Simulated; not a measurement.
**Structure types of YN compared at 170 GPa**

Structure types of YN are relaxed in primitive cells with their symmetry kept at 170 GPa, on PAW files; LAPW relaxes the small cells further and takes the PAW cell for the others (marked *). The enthalpy is E + pV at zero temperature, without zero-point motion. Only the types listed were tried, and differences under about 5 meV/atom are mesh noise. The real phase may be another.

Computed with an electronic-structure code; functional PBE, scalar-relativistic. Settings: Fermi–Dirac smearing of 0.05 eV, no spin polarisation. Methods: LAPW: all electrons, basis error target 0.5 meV/atom; PAW: frozen-core files, cutoff 420 eV.

k meshes: rocksalt 16×16×16, CsCl 14×14×14, zincblende 15×15×15, NiAs 10×10×6, WC 15×15×14.

```csv
start type,ends as,"a, b, c (Å)",V (Å³/atom),"H − H(lowest), LAPW (meV/atom)"
rocksalt,"rocksalt, Fm-3m","4.239, 4.239, 4.239",9.52,251.5
CsCl,"CsCl, Pm-3m","2.577, 2.577, 2.577",8.56,0.0
zincblende,"zincblende, F-43m","4.388, 4.388, 4.388",10.56,?
NiAs*,"NiAs, P6_3/mmc","2.889, 2.889, 5.246",9.48,?
WC,"WC, P-6m2","2.798, 2.798, 2.706",9.18,497.3
```

Question: Fill in "H − H(lowest), LAPW (meV/atom)" for the row "NiAs*".

Answer: 687.8.

Question: Give the missing entry: row "zincblende", column "H − H(lowest), LAPW (meV/atom)".

Answer: 2389.6.

Question: Split the lead of CsCl over rocksalt into energy and pV.

Answer: For rocksalt less CsCl: ΔE = -767.6 meV/atom, and p·ΔV = 170 GPa × +0.9604 Å³ × 6.242 meV/(GPa·Å³) = +1019.1 meV/atom, together 251.5 meV/atom. CsCl wins by its smaller volume, against the internal energy.

Time and hardware: 10 timed runs behind this (inputs of 2 to 4 atoms) took 8.4 to 90 s of wall time each (median 28 s), on one thread of Arm Neoverse V2. Launch command: `dft run input.yaml --threads 1 --pin off --max-ram 3584MiB --backend cpu --events-out ev --progress --plain --runs-dir out`. The hosts were shared, so the times are rough. The program was a development build.
